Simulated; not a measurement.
## SiMo₃ under strain — quadrupolar parameters

The cell is a structure deposited in the COD, relaxed with PBE at fixed cell and then changed (z stretched by 1 %, ions relaxed).

```yaml
crystal:
  lattice:
    - [4.89300, 0.00000, 0.00000]
    - [0.00000, 4.89300, 0.00000]
    - [0.00000, 0.00000, 4.94193]
  atoms:
    - { symbol: Si, position: [0.00000, 0.00000, 0.00000] }
    - { symbol: Si, position: [0.50000, 0.50000, 0.50000] }
    - { symbol: Mo, position: [0.25000, 0.00000, 0.50000] }
    - { symbol: Mo, position: [0.50000, 0.75000, 0.00000] }
    - { symbol: Mo, position: [0.75000, 0.00000, 0.50000] }
    - { symbol: Mo, position: [0.50000, 0.25000, 0.00000] }
    - { symbol: Mo, position: [0.00000, 0.50000, 0.75000] }
    - { symbol: Mo, position: [0.00000, 0.50000, 0.25000] }
```

Atoms are numbered from 1 in the order listed; like atoms form one site, named after its first atom.

Level of theory: DFT, PBE, plane waves and PAW, scalar-relativistic, 420 eV cutoff, Γ-centred 10×10×10 k-points, Fermi–Dirac smearing 0.05 eV.

C_Q = eQV_zz/h, which is 24.18 MHz for Q = 1 b and V_zz = 10²¹ V/m²; η = (V_xx − V_yy)/V_zz.

Mo-97: I = 5/2, Q = 255.0 mb. Quadrupole moments are those of Pyykkö's year-2017 table.

| site | atoms (order as listed) | first shell | V_zz (10²¹ V/m²) | η | C_Q (MHz) |
| --- | --- | --- | --- | --- | --- |
| Si | 1, 2 | 12 Mo at 2.74–2.76 Å | 0.28 | 0.03 | – |
| Mo3 | 3, 4, 5, 6 | 10 Mo at 2.45–3.02 Å, 4 Si at 2.74–2.76 Å | 3.69 | 0.23 | 22.8 |
| Mo7 | 7, 8 | 10 Mo at 2.47–3.00 Å, 4 Si at 2.74 Å | 3.22 | 0.00 | 19.9 |

An axis of threefold or higher order runs through Mo7, so V_zz lies along it and η is zero.

Si has no stable isotope with a ground-state quadrupole moment in the table, so no C_Q is given.

With no gap above 0.1 eV, as in a metal, the gradients can converge slowly in k. Without spin–orbit coupling (the program notes it for Mo) the gradients can shift by some per cent, and by up to a factor of two, as the program warns.

Run time: the run behind this (8 atoms in its input) took 46 s of wall time on one thread of Intel Xeon 6975P-C (Granite Rapids), with a peak memory of 0.97 GiB. Launch command: `dft run input.yaml --threads 1 --pin off --max-ram 3072MiB --backend cpu --events-out ev --progress --plain --runs-dir out`. The host was shared, and the program was a development build.
